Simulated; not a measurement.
Fe3Si:
```xyz
4
Lattice="0.0000 2.8099 2.8099 2.8099 0.0000 2.8099 2.8099 2.8099 0.0000" Properties=species:S:1:pos:R:3 pbc="T T T"
Fe     4.2149     4.2149     4.2149
Fe     1.4050     1.4050     1.4050
Fe     2.8099     2.8099     2.8099
Si     0.0000     0.0000     0.0000
```
The run started spin-polarised and ended ferromagnetic.

Relaxed with the unnamed program at the r²SCAN level (PAW). Indices refer to the conventional cell of Fm-3m, a = 5.6199 Å, b = 5.6199 Å, c = 5.6199 Å, α = 90.00°, β = 90.00°, γ = 90.00°.

Question: Simulate the powder diffraction pattern (Ag Kα, λ = 0.560885 Å; lines above 1 %) up to 2θ = 30°.

Answer: Simulated powder pattern, Ag Kα, λ = 0.560885 Å (kinematic, ideal powder, no thermal factors, no anomalous dispersion; the 30 strongest lines at most, above 1 %, up to 2θ = 30°):

| 2θ (°) | d (Å) | I/Imax (%) | hkl |
|---|---|---|---|
| 9.92 | 3.245 | 5.4 | (111) |
| 11.46 | 2.810 | 2.9 | (200) |
| 16.23 | 1.987 | 100 | (220) |
| 19.05 | 1.694 | 2.6 | (311) |
| 23.03 | 1.405 | 17 | (400) |
| 28.30 | 1.147 | 32 | (422) |

The workflow started from a Materials Project entry (that database holds measured and hypothetical structures alike); the Crystallography Open Database files this formula in space group No. 225, but the cells were not matched. Whether it is the stable phase at ambient conditions was not checked. Symmetry was held in the r²SCAN relaxation; its stability against distortions is not shown here. Magnetic state: ferromagnetic, the only order run, not a proven ground state. Other orbital occupations within this spin state were not tried. For itinerant 3d metals, meta-GGAs of the SCAN family and hybrids are commonly reported to give too large moments.

Potentials: the later of the program's two PAW sets.
